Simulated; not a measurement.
C in space group P4_12_12 (No. 92; C on 4a, C on 8b) under volume change, PBE (plane waves, PAW), shape and atoms relaxed at each volume.

```csv
V (Å³/atom),E − E(relaxed) (meV/atom),P (GPa),gap on the k-mesh (eV)
5.131,65.5,44.62,5.10
5.300,27.6,27.53,5.07
5.469,6.6,12.76,5.04
5.639,0.0,0.00,4.98
5.808,6.0,-11.03,4.86
5.977,22.8,-20.55,4.74
6.146,48.9,-28.74,4.62
```

Question: What does a third-order Birch–Murnaghan fit give for V₀, B₀ and B′?

Answer: V₀ = 5.64 Å³/atom, B₀ = 394 GPa, B′ = 3.9.

Question: How does the gap respond to pressure near equilibrium?

Answer: dE_g/d ln V ≈ -2.8 eV, so dE_g/dP = −(dE_g/d ln V)/B₀ ≈ 7.1 meV/GPa (for the gap sampled on this mesh).

The start of the workflow was typed in or built on a structure type; neither database checked (COD, Materials Project) lists it. It is not the phase usual at ambient conditions (space group No. 194, 227). Symmetry was held in the PBE relaxation; its stability against distortions is not shown here. The volume moved by 26 % from the start of the relaxation.

Potentials: the later of the program's two PAW sets.
